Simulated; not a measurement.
Here is the system:

Hf₂SiB₂:
```cif
data_B2Hf2Si
_chemical_formula_sum 'Hf2 Si1 B2'
_space_group_name_H-M_alt 'P 1'
_space_group_IT_number 1
_cell_length_a 3.14499
_cell_length_b 3.14499
_cell_length_c 7.67033
_cell_angle_alpha 90.000
_cell_angle_beta 90.000
_cell_angle_gamma 120.000
loop_
_space_group_symop_operation_xyz
  'x, y, z'
loop_
_atom_site_label
_atom_site_type_symbol
_atom_site_fract_x
_atom_site_fract_y
_atom_site_fract_z
_atom_site_occupancy
Hf1 Hf 0.33333 0.66667 0.72133 1
Hf2 Hf 0.33333 0.66667 0.27867 1
Si1 Si 0.00000 0.00000 0.00000 1
B1 B 0.00000 0.00000 0.50000 1
B2 B 0.66667 0.33333 0.50000 1
```

This is the r²SCAN-relaxed structure.

Question: All from r²SCAN in a plane-wave PAW code, unless another level is named. Give the electronic character.

Answer: metallic (no gap).

Question: Give the density of states at the Fermi level.

Answer: 0.19 states/eV per atom (mean over ±0.08 eV).

Question: Give the formation energy from the elements (no fitted shifts).

Answer: -0.83 eV/atom.

Question: What about the gap with spin–orbit coupling?

Answer: none (metallic).

Space group P-6m2. The start of the workflow was typed in or built on a structure type; neither database checked (COD, Materials Project) lists it. Whether it is the stable phase at ambient conditions was not checked. The r²SCAN relaxation kept the symmetry of its start; its stability against distortions is not shown here. The run is not spin-polarised. The references are the lowest solids computed at this level, not always the standard phases. Scalar-relativistic: spin–orbit coupling is off unless named, which matters more the heavier the elements.

Potentials: the earlier of the program's two PAW sets. The files were generated under PBE; for other functionals the program regenerates the frozen cores, and for LDA and PBEsol the local potential too.
